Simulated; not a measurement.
Input file for the program:

Input:
```yaml
crystal:
  lattice:
    - [3.3986830752, 0.0, 0.0]
    - [-1.6993415376, 2.9433458825, 0.0]
    - [0.0, 0.0, 38.0]
  periodic: [true, true, false]
  atoms:
    - { symbol: S, position: [0.3333333333, 0.6666666667, 0.4226631125] }
    - { symbol: Sc, position: [0.6666666667, 0.3333333333, 0.4664106229] }
    - { symbol: N, position: [0.0, 0.0, 0.5] }
    - { symbol: Sc, position: [0.3333333333, 0.6666666667, 0.5335893771] }
    - { symbol: S, position: [0.6666666667, 0.3333333333, 0.5773368875] }
kpoints:
  mp_grid: { grid: [24, 24, 1] }
basis: { xc_grid: 2 }
hamiltonian:
  xc: pbe
  pseudopotentials: { kind: paw }
scf:
  occupations: { method: gaussian, width: 0.05 }
relax:
  f_tol: 0.005
  max_steps: 150
output:
  eigenvalues: true
  stress: true
  write_potential: true
  volumetric_format: []
```

Output (shortened):

```
WARN output.stress: scf.convergence.dr2_threshold = 2.5e-8 eV (the default of a walk held to its f_tol) is looser than the 5e-10 eV advised for a printed …
Pseudopotential: S, paw, valence charge 6
Pseudopotential: Sc, paw, valence charge 11
Pseudopotential: N, paw, valence charge 5
Functional definition: PBE
Crystal: 5 atoms, lattice volume = 380.133 Å³
Basis set: ecut = 420 eV, 7483 PW (Γ), exchange–correlation on 48×48×512 points (8 copies of the dense FFT grid, shifted against one another)
Bands: 25, of which v1, the nominal top of the filled ones, is band 20 counted from 1 (19 counted from 0)
Symmetry: 12 space group operations
Space group: P-3m1 (ITA 164), of the structure as read, at distance tolerance 7.2e-5 Å
k-points: 61 of 576
SCF iter   1: F=—  HF=-6466.663372 eV  |F-HF|=—  |Δ(HF+E_count)|=         —  Δρ=2.26e-3  dr2=2.98e-2  ethr=1.77e-3  ⟨swp⟩=10.2  Hψ=9787  notcnv=0
preconditioner: auto → LDOS
SCF iter   2: F=—  HF=-6466.664277 eV  |F-HF|=—  |Δ(HF+E_count)|=   9.05e-4  Δρ=2.53e-3  dr2=3.16e-2  ethr=7.63e-5  ⟨swp⟩=3.0  Hψ=3879  notcnv=0  defer=70
SCF iter   3: F=—  HF=-6466.659420 eV  |F-HF|=—  |Δ(HF+E_count)|=   4.86e-3  Δρ=4.19e-4  dr2=1.09e-3  ethr=7.63e-5  ⟨swp⟩=2.1  Hψ=2435  notcnv=0  defer=70
SCF iter   4: F=—  HF=-6466.659226 eV  |F-HF|=—  |Δ(HF+E_count)|=   1.95e-4  Δρ=8.50e-5  dr2=2.84e-5  ethr=2.80e-6  ⟨swp⟩=3.9  Hψ=3373  notcnv=0  defer=70
SCF iter   5: F=—  HF=-6466.659170 eV  |F-HF|=—  |Δ(HF+E_count)|=   5.51e-5  Δρ=1.94e-5  dr2=1.35e-6  ethr=7.27e-8  ⟨swp⟩=3.2  Hψ=3144  notcnv=0  defer=70
iter 6 did not close the SCF: its close was put off until two iterations running show no level that it waits for move by more than its bar …
SCF iter   6: F=-6466.659173 eV  HF=-6466.659173 eV  |F-HF|=2.63e-7  |Δ(HF+E_count)|=   2.67e-6  Δρ=4.77e-6  dr2=1.30e-7  ethr=1.60e-9  ⟨swp⟩=24.0  Hψ=17770  notcnv=0
iter 7 did not close the SCF: its close was put off until two iterations running show no level that it waits for move by more than its bar …
SCF iter   7: F=-6466.659173 eV  HF=-6466.659173 eV  |F-HF|=7.47e-8  |Δ(HF+E_count)|=   2.64e-7  Δρ=1.75e-6  dr2=1.14e-8  ethr=3.33e-10  ⟨swp⟩=10.2  Hψ=12961  notcnv=0
SCF iter   8: F=-6466.659173 eV  HF=-6466.659173 eV  |F-HF|=1.04e-8  |Δ(HF+E_count)|=   7.06e-8  Δρ=3.38e-7  dr2=8.95e-10  ethr=2.93e-11  ⟨swp⟩=9.7  Hψ=11810  notcnv=0
SCF 1 converged in 8 iterations: F = -6466.659173 eV  dr2 = 8.95e-10
relax step   1: F+E_penalty+E_count = -6466.65917341 eV  Δ(F+E_penalty+E_count) = +0.000e0 eV  max|allowed force component| = 3.127e-1 eV/Å  Δτ_max = 0.0000 Å  (8 SCF iters, dr2 threshold 6.25e-7 eV, accepted)
Crystal: 5 atoms, lattice volume = 380.133 Å³
iter 1 solved again at ethr=1.47e-4 eV; its pass at ethr=3.10e-3 eV (dr2=5.72e-2 eV) is discarded
SCF iter   1: F=—  HF=-6466.680328 eV  |F-HF|=—  |Δ(HF+E_count)|=         —  Δρ=2.18e-3  dr2=5.88e-2  ethr=1.47e-4  ⟨swp⟩=2.0  Hψ=5989  notcnv=0  defer=70
preconditioner: auto → LDOS
SCF iter   2: F=—  HF=-6466.673060 eV  |F-HF|=—  |Δ(HF+E_count)|=   7.27e-3  Δρ=1.48e-3  dr2=1.32e-2  ethr=1.47e-4  ⟨swp⟩=3.1  Hψ=2800  notcnv=0  defer=70
SCF iter   3: F=—  HF=-6466.671867 eV  |F-HF|=—  |Δ(HF+E_count)|=   1.19e-3  Δρ=5.43e-4  dr2=3.79e-3  ethr=3.39e-5  ⟨swp⟩=3.0  Hψ=2870  notcnv=0  defer=70
SCF iter   4: F=—  HF=-6466.671504 eV  |F-HF|=—  |Δ(HF+E_count)|=   3.63e-4  Δρ=2.06e-4  dr2=4.99e-4  ethr=9.72e-6  ⟨swp⟩=2.7  Hψ=2198  notcnv=0  defer=70
SCF iter   5: F=—  HF=-6466.671469 eV  |F-HF|=—  |Δ(HF+E_count)|=   3.51e-5  Δρ=5.29e-5  dr2=3.25e-5  ethr=1.28e-6  ⟨swp⟩=3.1  Hψ=2604  notcnv=0  defer=70
SCF iter   6: F=-6466.671479 eV  HF=-6466.671478 eV  |F-HF|=1.63e-6  |Δ(HF+E_count)|=   8.46e-6  Δρ=1.21e-5  dr2=6.24e-7  ethr=1.57e-8  ⟨swp⟩=25.5  Hψ=20108  notcnv=0
SCF 2 converged in 6 iterations: F = -6466.671479 eV  dr2 = 6.24e-7
  Residual-converged pass: ⟨swp⟩=1.0  Hψ=1770  notcnv=0  max |occ|·‖R‖ = 7.1e-9 eV (tolerance 1.0e-8 eV)  dr2=6.24e-7  dr2_onsite=3.35e-8  max |Δocc| = 5.2e-10
relax step   2: F+E_penalty+E_count = -6466.67147946 eV  Δ(F+E_penalty+E_count) = -1.231e-2 eV  max|allowed force component| = 2.091e-1 eV/Å  Δτ_max = 0.0738 Å  (6 SCF iters, dr2 threshold 6.11e-6 eV, accepted)
Crystal: 5 atoms, lattice volume = 380.133 Å³
SCF iter   1: F=—  HF=-6466.676403 eV  |F-HF|=—  |Δ(HF+E_count)|=         —  Δρ=8.10e-4  dr2=5.38e-3  ethr=1.37e-4  ⟨swp⟩=2.0  Hψ=3333  notcnv=0  defer=70
preconditioner: auto → LDOS
SCF iter   2: F=—  HF=-6466.675487 eV  |F-HF|=—  |Δ(HF+E_count)|=   9.16e-4  Δρ=2.84e-4  dr2=3.34e-4  ethr=1.38e-5  ⟨swp⟩=2.5  Hψ=2758  notcnv=0  defer=70
SCF iter   3: F=—  HF=-6466.675514 eV  |F-HF|=—  |Δ(HF+E_count)|=   2.66e-5  Δρ=2.22e-4  dr2=2.33e-4  ethr=8.56e-7  ⟨swp⟩=3.1  Hψ=3474  notcnv=0  defer=70
SCF iter   4: F=—  HF=-6466.675465 eV  |F-HF|=—  |Δ(HF+E_count)|=   4.89e-5  Δρ=3.79e-5  dr2=9.71e-6  ethr=5.98e-7  ⟨swp⟩=3.0  Hψ=2994  notcnv=0  defer=70
SCF iter   5: F=-6466.675476 eV  HF=-6466.675476 eV  |F-HF|=1.94e-7  |Δ(HF+E_count)|=   1.14e-5  Δρ=9.52e-6  dr2=4.95e-7  ethr=7.01e-9  ⟨swp⟩=23.8  Hψ=18532  notcnv=0
SCF 3 converged in 5 iterations: F = -6466.675476 eV  dr2 = 4.95e-7
  Residual-converged pass: ⟨swp⟩=1.0  Hψ=1772  notcnv=0  max |occ|·‖R‖ = 7.1e-9 eV (tolerance 1.0e-8 eV)  dr2=4.95e-7  dr2_onsite=2.00e-8  max |Δocc| = 1.3e-9
relax step   3: F+E_penalty+E_count = -6466.67547646 eV  Δ(F+E_penalty+E_count) = -3.997e-3 eV  max|allowed force component| = 3.537e-2 eV/Å  Δτ_max = 0.0175 Å  (5 SCF iters, dr2 threshold 2.73e-6 eV, accepted)
Crystal: 5 atoms, lattice volume = 380.133 Å³
SCF iter   1: F=—  HF=-6466.675674 eV  |F-HF|=—  |Δ(HF+E_count)|=         —  Δρ=1.25e-4  dr2=7.62e-5  ethr=1.22e-6  ⟨swp⟩=2.0  Hψ=3195  notcnv=0
preconditioner: auto → LDOS
SCF iter   2: F=—  HF=-6466.675545 eV  |F-HF|=—  |Δ(HF+E_count)|=   1.29e-4  Δρ=8.92e-5  dr2=5.16e-5  ethr=1.95e-7  ⟨swp⟩=3.0  Hψ=3200  notcnv=0
SCF iter   3: F=—  HF=-6466.675549 eV  |F-HF|=—  |Δ(HF+E_count)|=   3.64e-6  Δρ=2.49e-5  dr2=3.23e-6  ethr=1.32e-7  ⟨swp⟩=2.9  Hψ=2495  notcnv=0
SCF iter   4: F=—  HF=-6466.675551 eV  |F-HF|=—  |Δ(HF+E_count)|=   2.17e-6  Δρ=5.19e-6  dr2=2.35e-7  ethr=8.28e-9  ⟨swp⟩=3.2  Hψ=2884  notcnv=0
SCF iter   5: F=-6466.675551 eV  HF=-6466.675551 eV  |F-HF|=5.43e-8  |Δ(HF+E_count)|=   4.19e-7  Δρ=2.09e-6  dr2=2.40e-8  ethr=2.00e-10  ⟨swp⟩=18.4  Hψ=15397  notcnv=0
SCF 4 converged in 5 iterations: F = -6466.675551 eV  dr2 = 2.40e-8
relax step   4: F+E_penalty+E_count = -6466.67555139 eV  Δ(F+E_penalty+E_count) = -7.493e-5 eV  max|allowed force component| = 2.106e-3 eV/Å  Δτ_max = 0.0021 Å  (5 SCF iters, accepted)
WARN: The input density's exchange-correlation potential varies sharply where the density is thin …
the relaxation is at rest under the 12 symmetry operations that the run kept from its start: a minimum is not shown …
SCF converged after 5 iterations
Stability not checked: this state was not tested for a lower state beside it, because too few of the mixer's solves of this state at the end of the SCF gave a …
Free energy (F): -6466.675551 eV
Harris-Foulkes:  -6466.675551 eV  (|F-HF|=5.43e-8)
Internal energy: -6466.671600 eV  (E = F + TS)
E sigma→0 (E₀):  -6466.673575 eV
Entropy (-TS):   -0.003952 eV (-0.790 meV/atom)
Fermi energy:    -6.984859 eV
--- Per-component energies (eV) ---
  E_band       = -888.417446
  E_kinetic    = 865.092301
  E_local      = -102152.243859  (includes V_loc(G=0)·N_el)
  E_nonlocal   = 262.746319
  E_hartree    = 50452.700193
  E_xc         = -464.780454
  E_vxc        = -511.891270  (∫ρ·V_xc dr)
  E_paw        = -3236.380690  (= ΣΔE_a)
  E_vpaw       = -257.534805  (= ΣTr[D̂ρ^β])
  E_aug_tail   = 0.000119  (compensation charges beyond the density's cutoff)
  E_ewald      = 47806.194471
  E_smearing   = -0.003952  (= −TS)
  E_closure    =  0.000000  (closes the sum)
  Σ components = -6466.675551   (vs F -6466.675551, Δ=0.00e0)
  [band-id]    e_kinetic+e_local+e_nonlocal+2·e_hartree+e_vxc+e_vpaw+e_augmentation_tail = -888.430808   (vs E_band -888.417446, Δ=-1.34e-2)
--- Forces (eV/Å), atoms counted from 1 ---
  atom   1  S      0.00000000     0.00000000     0.00175210
  atom   2  Sc     0.00000000     0.00000000    -0.00210558
  atom   3  N      0.00000000     0.00000000     0.00000000
  atom   4  Sc     0.00000000     0.00000000     0.00210558
  atom   5  S      0.00000000     0.00000000    -0.00175210
  max |Σ_I F_I| component: 1.85e-17 eV/Å
--- 2D stress c σ (N/m, compression-positive) ---
       -2.488550       0.000000       0.000000
        0.000000      -2.488550       0.000000
        0.000000       0.000000       0.000000
  P = ½ c Tr σ = -2.4885 N/m
--- Band table (eV; the first three rows and the last of 61) ---
  k-point 0: bands = ["-55.3321", "-55.2924", "-34.1315", "-33.8718", "-33.8504", "-33.8504", "-33.8175", "-33.8175", "-20.0099", "-18.6634", "-18.3825", "-10.7193", "-8.9791", "-8.9356", "-8.9356", "-7.3199", "-6.8154", "-6.8154", "-6.0708", "-6.0708", …
  k-point 1: bands = ["-55.3315", "-55.2921", "-34.1298", "-33.8770", "-33.8519", "-33.8497", "-33.8216", "-33.8179", "-19.9955", "-18.6490", "-18.3770", "-10.6939", "-9.1617", "-8.9315", "-8.7525", "-7.4194", "-6.8248", "-6.7949", "-6.2089", "-6.1209", …
  k-point 2: bands = ["-55.3297", "-55.2912", "-34.1252", "-33.8912", "-33.8562", "-33.8492", "-33.8331", "-33.8192", "-19.9539", "-18.6064", "-18.3598", "-10.6190", "-9.3556", "-8.9202", "-8.5587", "-7.6534", "-6.8535", "-6.7909", "-6.5648", "-6.2498", …
  k-point 60: bands = ["-55.2819", "-55.2819", "-34.0723", "-34.0569", "-34.0569", "-33.9543", "-33.8861", "-33.8861", "-19.2892", "-17.5349", "-17.5349", "-10.0312", "-10.0312", "-9.7012", "-9.5440", "-8.7687", "-8.7687", "-8.6441", "-8.1286", "-8.1286", …
--- Relaxed structure (4 steps of the walk, 4 accepted, 0 SCFs on fresh bases) ---
  F+E_penalty+E_count = -6466.67555139 eV   max|allowed force component| = 2.106e-3 eV/Å
  cell:  # Å, volume = 380.1330 Å³
    - [3.3986830751795516, 0.0, 0.0]
    - [-1.6993415375897758, 2.943345882517709, 0.0]
    - [0.0, 0.0, 38.0]
  atoms:
    - { symbol: S, position: [0.33333333333333337, 0.6666666666666667, 0.4241313531302095] }
    - { symbol: Sc, position: [0.6666666666666667, 0.33333333333333337, 0.46655035827647784] }
    - { symbol: N, position: [0.0, 0.0, 0.5] }
    - { symbol: Sc, position: [0.33333333333333337, 0.6666666666666667, 0.5334496417235222] }
    - { symbol: S, position: [0.6666666666666667, 0.33333333333333337, 0.5758686468697904] }
```

Cost: very roughly 2.8 core-minutes on shared cores.

This run is a variant of the relaxed cell: strain +2 % along x, +2 % along y, atoms relaxed.

The layer was typed in or built on a layer type; whether it exists free-standing was not checked. The strained cell keeps its size and symmetry.

Potentials: the later of the program's two PAW sets.

The program is a plane-wave DFT code.
